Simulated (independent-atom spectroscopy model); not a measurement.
SrNd₂O₄: electron backscattering and penetration

Material: SrNd₂O₄, density 5.53 g/cm³ (from a DFT-relaxed cell). Monte Carlo simulation with 6000 electron tracks, free-atom Dirac elastic cross sections and the Joy-Luo stopping power; no straggling, secondaries or channelling.

Beam tilt 30° from the normal.

| beam (keV) | backscatter coefficient | mean exit energy / beam energy | depth holding 99 % of tracks (nm) | median deposition depth (nm) | radius holding 90 % of exits (nm) |
| --- | --- | --- | --- | --- | --- |
| 5 | 0.39 | 0.72 | 190 | 55 | 100 |
| 20 | 0.43 | 0.74 | 1700 | 480 | 930 |
| 25 | 0.43 | 0.75 | 2400 | 690 | 1300 |

Run: 1.4 s of CPU time on 1 thread of Intel(R) Xeon(R) Processor @ 2.60GHz (shared host), peak memory 0.87 GiB.
